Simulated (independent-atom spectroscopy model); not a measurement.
Simulated: angle-resolved photoelectron peak ratio of a uniform film on a substrate, with effective attenuation lengths from TPP-2M inelastic mean free paths (nominal band gaps) corrected for elastic scattering by the single-scattering albedo, Dirac-Hartree-Slater cross sections, magic-angle geometry in the dipole approximation. Angles are from the surface normal. Film LiF (2.47 g/cm³) on Al₂O₃ (3.95 g/cm³), photon energy 1486.7 eV, peaks F 1s (film) and O 1s (substrate).

Attenuation lengths: 3.01 nm for the film peak in the film, 3.49 nm for the substrate peak in the film and 2.06 nm in the substrate.

Task: The model is R = R∞·[1 − exp(−d/(L_f cos θ))]/exp(−d/(L_s cos θ)), with L_f and L_s the lengths of the film and substrate peaks in the film, and R∞ = 1.824 the ratio of the two bulk signals. How thick is the film?

| emission angle (°) | film/substrate ratio |
| --- | --- |
| 0 | 1.47 |
| 10 | 1.50 |
| 20 | 1.59 |
| 30 | 1.77 |
| 40 | 2.08 |
| 45 | 2.32 |
| 50 | 2.66 |
| 55 | 3.14 |

Result: d = 1.9 nm. At normal emission 1 − exp(−d/L_f) = 0.468 and exp(−d/L_s) = 0.581, which gives R ≈ 1.47.
